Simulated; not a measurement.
Data:

BaAl4:
```yaml
crystal:
  lattice:
    - [-2.28322, 2.28322, 5.66639]
    - [2.28322, -2.28322, 5.66639]
    - [2.28322, 2.28322, -5.66639]
  atoms:
    - { symbol: Ba, position: [0.00000, 0.00000, 0.00000] }
    - { symbol: Al, position: [0.25000, 0.75000, 0.50000] }
    - { symbol: Al, position: [0.75000, 0.25000, 0.50000] }
    - { symbol: Al, position: [0.38056, 0.38056, 0.00000] }
    - { symbol: Al, position: [0.61944, 0.61944, 0.00000] }
```

This is the r²SCAN-relaxed structure.

**Question.** All from r²SCAN (plane waves, PAW), unless another level is named. Give the density of states at the Fermi level.

**Answer.** 0.20 states/eV per atom (mean over ±0.08 eV).

**Question.** Next, the formation energy from the elements (no fitted shifts)?

**Answer.** -0.28 eV/atom.

Space group I4/mmm. The first step of the workflow began from a Materials Project structure, measured or hypothetical; the Crystallography Open Database copy checked does not list it. Whether it is the stable phase at ambient conditions was not checked. The r²SCAN relaxation kept the symmetry of its start; whether a distortion lowers the energy is not shown. The references are the lowest solids computed at this level, not always the standard phases. Spin–orbit coupling is left out wherever it is not named.

Potentials: the later of the program's two PAW sets.
